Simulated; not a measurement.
Relaxed Mg$_{2}$Si (antifluorite type, space group Fm-3m):

```yaml
crystal:
  lattice:
    - [0.00000, 6.36484, 6.36484]
    - [3.18242, 0.00000, 3.18242]
    - [3.18242, 3.18242, 0.00000]
  atoms:
    - { symbol: Si, position: [0.00000, 0.00000, 0.00000] }
    - { symbol: Si, position: [0.50000, 0.00000, 0.00000] }
    - { symbol: Mg, position: [0.12500, 0.25000, 0.25000] }
    - { symbol: Mg, position: [0.62500, 0.25000, 0.25000] }
    - { symbol: Mg, position: [0.37500, 0.75000, 0.75000] }
    - { symbol: Mg, position: [0.87500, 0.75000, 0.75000] }
```

Method: PBE (plane waves to 420 eV, PAW, scalar-relativistic). k mesh 7×7×7 (Γ-centred), Fermi-Dirac smearing 0.05 eV. As the smearing reaches across the gap at some points, energies and forces of such displacements shift with the k mesh and the smearing. Mg2Si was relaxed with its symmetry unable to fall.

One atom of the cell was then moved (with its periodic images), all else fixed, and the forces (eV/Å) came out as:

```csv
atom,Fx,Fy,Fz
Si1,-0.111,0.078,0.078
Si2,-0.415,-0.083,-0.083
Mg3,-0.058,-0.034,-0.034
Mg4,-0.339,0.034,0.034
Mg5,0.964,-0.046,-0.046
Mg6,-0.041,0.051,0.051
```

Problem. Which atom was moved, and by which vector (Å)?

Solution. Mg5, by (-0.22, 0.00, 0.00), 0.22 Å in all.

(A displaced cell: forces are minus the slopes of the energy, force constants its curvatures, and phonons follow from these.)
